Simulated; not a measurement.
Values for one crystal, relaxed and computed with an electronic-structure code at the PBEsol level (PAW); other levels are named.

- Volume per atom = 12.19 Å³
- Band gap = 7.71 eV (direct)
- Conduction-band minimum = at Γ
- Valence-band maximum = at Γ
- Bulk modulus (Birch–Murnaghan fit) = 74.3 GPa
- Pressure derivative B′ = 6.9
- Hole effective mass = 0.94, 3.8, 8.4 mₑ (principal values)

Task: Which of these materials gives this?
A. CaF2, Pnma (Ca on 4c, F on 4c, F on 4c)
B. SiO2, P3_221 (Si on 3a, O on 6c)
C. SiO2, Pbcn (Si on 4c, O on 8d)
D. SiO2, P4_32_12 (Si on 4a, O on 8b)

Result: A, CaF2, Pnma (Ca on 4c, F on 4c, F on 4c)

The first step of the workflow began from a Materials Project structure, measured or hypothetical; the Crystallography Open Database copy checked does not list it. It is not the phase usual at ambient conditions (space group No. 225). Symmetry was held in the PBEsol relaxation; whether a distortion lowers the energy is not shown.

Potentials: the earlier of the program's two PAW sets. The files were generated under PBE; for other functionals the program regenerates the frozen cores, and for LDA and PBEsol the local potential too.
